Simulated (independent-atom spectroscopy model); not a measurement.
X-ray reflectivity of Ag / WO₃ / MgO

Simulated: specular X-ray reflectivity by Parratt recursion with Névot-Croce roughness and Henke factors; no beam divergence or background; θ is the grazing angle of incidence, not 2θ. Photon energy 6930.3 eV; layers from the top.

| layer | density (g/cm³) | thickness (nm) | roughness of its top (nm) |
| --- | --- | --- | --- |
| Ag | 9.51 | 23.3 | 0.76 |
| WO₃ | 6.8 | 5.59 | 0.25 |
| MgO | 3.58 | substrate | 0.46 |

```csv
θ (°),log₁₀ R
0.09,-0.02
0.13,-0.03
0.17,-0.04
0.21,-0.05
0.25,-0.06
0.29,-0.08
0.33,-0.10
0.37,-0.12
0.41,-0.16
0.45,-0.24
0.49,-0.45
0.53,-0.86
0.57,-1.03
0.61,-1.26
0.65,-1.58
0.69,-1.75
0.73,-1.69
0.77,-1.81
0.81,-2.27
0.85,-2.50
0.89,-2.15
0.93,-2.16
0.97,-2.60
1.01,-3.32
1.05,-2.71
1.09,-2.54
1.13,-2.77
1.17,-3.46
1.21,-3.54
1.25,-3.13
1.29,-3.12
1.33,-3.39
1.37,-3.78
1.41,-3.96
1.45,-3.87
1.49,-3.72
1.53,-3.67
1.57,-3.85
1.61,-4.53
1.65,-4.86
1.69,-3.99
1.73,-3.81
1.77,-4.01
1.81,-4.78
1.85,-4.89
1.89,-4.20
1.93,-4.09
1.97,-4.34
2.01,-5.06
2.05,-5.20
```

The reflectivity stays below one half from 0.49° on. Away from its ends the grid shows 7 minima deeper than 0.02 in log₁₀ R, and log₁₀ R is -5.2 at 2.05°.
